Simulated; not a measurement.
The relaxed structure here is a generated cell of Ni: the first start was made by a random draw of sites in a space group, and the end was not matched to a known phase here, so it may be hypothetical. Known forms of Ni include space group No. 225.

A relaxed structure of Ni. Space group Fd-3m (No. 227). Calculation: r2SCAN (plane waves to 500 eV, PAW, scalar-relativistic).

```cif
data_Ni4
_chemical_formula_sum 'Ni4'
_space_group_name_H-M_alt 'P 1'
_space_group_IT_number 1
_cell_length_a 4.63897
_cell_length_b 4.63897
_cell_length_c 4.63897
_cell_angle_alpha 60.000
_cell_angle_beta 60.000
_cell_angle_gamma 60.000
loop_
_space_group_symop_operation_xyz
  'x, y, z'
loop_
_atom_site_label
_atom_site_type_symbol
_atom_site_fract_x
_atom_site_fract_y
_atom_site_fract_z
_atom_site_occupancy
Ni1 Ni 0.62500 0.62500 0.62500 1
Ni2 Ni 0.62500 0.62500 0.12500 1
Ni3 Ni 0.62500 0.12500 0.62500 1
Ni4 Ni 0.12500 0.62500 0.62500 1
```

```json
{
 "volume_per_atom": "17.65 Å³",
 "density": "5.52 g/cm³",
 "band_gap": "no gap (metallic)",
 "Density of states at the Fermi level": "about 1.4 states/eV/atom (0.05 eV Fermi–Dirac broadening, 12×12×12 k-mesh)",
 "magnetic_moment": "net 0.88 μB/atom, ferromagnetic",
 "shortest_distances": "Ni–Ni 2.32 Å",
 "k-mesh": "12×12×12"
}
```

Spin state reached: ferromagnetic (net 0.88 μB/atom), from parallel starting moments; other spin orders were not run from this start. r2SCAN tends to overstate moments in metals. The program's look for a lower electronic state was skipped, cut short or left open in this run.

The run could not lose the symmetry of its start, so the end can be a saddle point.

All atoms sit on sites fixed by symmetry, so only the cell could relax.
